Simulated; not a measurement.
ZrGe in space group Pnma (No. 62; Zr on 4c, Ge on 4c) at seven volumes, the unnamed program at the PBE level (PAW), shape and atoms relaxed at each. One row is withheld.

| V (Å³/atom) | P (GPa) |
|---|---|
| 17.287 | 14.37 |
| 17.857 | 8.77 |
| 18.427 | ? |
| 18.997 | 0.00 |
| 19.567 | -3.40 |
| 20.137 | -6.29 |
| 20.707 | -8.72 |

Task: Fit the shown pressures and predict the withheld one.

Result: P = (3/2)B₀(x^(7/2) − x^(5/2))[1 + (3/4)(B′ − 4)(x − 1)] with x = (V₀/V)^(2/3). Least squares on the six rows gives V₀ = 18.997 Å³/atom, B₀ = 123 GPa, B′ = 4.53. At V = 18.427, x = 1.0205 and P = 4.02 GPa. The run itself gave 4.03 GPa.

The cell is a constructed one: a structure type filled with these elements; the Crystallography Open Database copy checked does not list it. Its standing as an ambient phase is unchecked. Symmetry was held in the PBE relaxation; its stability against distortions is not shown here. No spin polarisation was allowed. The volume moved by -28 % from the start of the relaxation.

Potentials: the later of the program's two PAW sets.
